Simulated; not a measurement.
EuO:
```
CELL_PARAMETERS angstrom
      0.00000     2.52371     2.52371
      2.52371     0.00000     2.52371
      2.52371     2.52371     0.00000
ATOMIC_POSITIONS crystal
  Eu 0.00000 0.00000 0.00000
  O  0.50000 0.50000 0.50000
```
Starting moments (μB, in the order of the atoms Eu O): 7.1 -0.1.

Relaxed with r²SCAN.

Question: Map the spin density (μB/Å³) on the plane through (0.000, 0.000, 0.000) spanned by u = [1, 0, 0] and v = [0, 1, -1] in lattice vectors, from the unnamed program at the r²SCAN level (PAW).

Answer: x is the fraction of u, y of v (the angle between them is 90°; rows are the nearest grid lines); atoms in the plane: Eu at (0.00, 0.00), O at (0.50, 0.50).
```
|9731000000000001379|
|7620000000000000267|
|3210000000000000123|
|1000000000000000001|
|0000000000000000000|
|0000000000000000000|
|0000000000000000000|
|0000000000000000000|
|0000000000000000000|
|0000000000000000000|
|0000000000000000000|
|0000000000000000000|
|0000000000000000000|
|0000000000000000000|
|0000000000000000000|
|1000000000000000001|
|3210000000000000123|
|7620000000000000267|
|9731000000000001379|
```
Scale: ten equal steps from -0.193 (start of '0') to 17.5 (end of '9'), in the order '0123456789'; x runs from 0.000 to 1.00, y from 0.000 (bottom) to 1.00 (top).

The density is the valence pseudo-density with augmentation charge, so density and ELF within about 1 Å of a nucleus are not all-electron values.

Space group Fm-3m (rock salt). The r²SCAN relaxation kept the symmetry of its start. Magnetic state: ferromagnetic, chosen from 3 collinear starts compared on coarse meshes (ties went to the first, and starts can fall back to one state), not a proven ground state. Textbook magnetic order: ferromagnetic. The 4f shell is in the valence, and the state reached may lie above the lowest one. Other orbital occupations within this spin state were not tried. No Hubbard U is applied. Scalar-relativistic: spin–orbit coupling is off unless named, which matters more the heavier the elements.

Potentials: the later of the program's two PAW sets.
